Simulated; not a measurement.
Given:

TiSi₂:
```cif
data_Si4Ti2
_chemical_formula_sum 'Ti2 Si4'
_space_group_name_H-M_alt 'P 1'
_space_group_IT_number 1
_cell_length_a 7.01133
_cell_length_b 7.01133
_cell_length_c 3.57923
_cell_angle_alpha 90.000
_cell_angle_beta 90.000
_cell_angle_gamma 150.704
loop_
_space_group_symop_operation_xyz
  'x, y, z'
loop_
_atom_site_label
_atom_site_type_symbol
_atom_site_fract_x
_atom_site_fract_y
_atom_site_fract_z
_atom_site_occupancy
Ti1 Ti 0.89684 0.10316 0.75000 1
Ti2 Ti 0.10316 0.89684 0.25000 1
Si1 Si 0.55917 0.44083 0.75000 1
Si2 Si 0.44083 0.55917 0.25000 1
Si3 Si 0.24972 0.75028 0.75000 1
Si4 Si 0.75028 0.24972 0.25000 1
```

This is the PBE-relaxed structure.

All from the unnamed program at the PBE level (PAW), unless another level is named. Estimate the electronic character.

metallic (no gap).

What about the formation energy from the elements (no fitted shifts)?

-0.56 eV/atom.

Give the density of states at the Fermi level.

0.24 states/eV per atom (mean over ±0.08 eV).

Space group Cmcm. The PBE relaxation kept the symmetry of its start. The run is not spin-polarised. The references are the lowest solids computed at this level, not always the standard phases.

Potentials: the earlier of the program's two PAW sets.
